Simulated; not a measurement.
Data:

ZrSe₂ (CdI2 type)

Space group P-3m1 (No. 164); a = 3.788 Å, b = 3.788 Å, c = 6.182 Å, α = 90.00°, β = 90.00°, γ = 120.00°

| atom | site | symmetry | x | y | z |
|---|---|---|---|---|---|
| Zr | 1a | -3m. | 0.0000 | 0.0000 | 0.0000 |
| Se | 2d | 3m. | 0.3333 | 0.6667 | 0.2537 |

This relaxed cell (volume V₀) is scaled evenly in all directions, its shape held. The atoms relax within the cell's symmetry.

Computed with r2SCAN+rVV10 (plane waves to 500 eV, PAW, scalar-relativistic). k mesh 11×11×6 (Γ-centred), Fermi-Dirac smearing 0.05 eV. The energy includes the smearing's −TS. Compression counts positive. With the shape held, the modulus is that of even scaling; a crystal free to change shape is softer. ZrSe2 is run without spin polarisation. ZrSe2 was relaxed with its symmetry unable to fall. ΔE is measured from the relaxed starting cell.

The scan covers V/V₀ from 0.900 to 1.100 in 11 points.

### Question
What is ΔE at V/V₀ = 0.900?

### Answer
38.9 meV/atom.

### Question
What is ΔE at V/V₀ = 1.100?

### Answer
26.7 meV/atom.

### Question
What pressure does the cell carry at V/V₀ = 0.900?

### Answer
5.36 GPa.

(Under strain, the slope of the energy per volume gives the stress and its curvature an elastic modulus.)
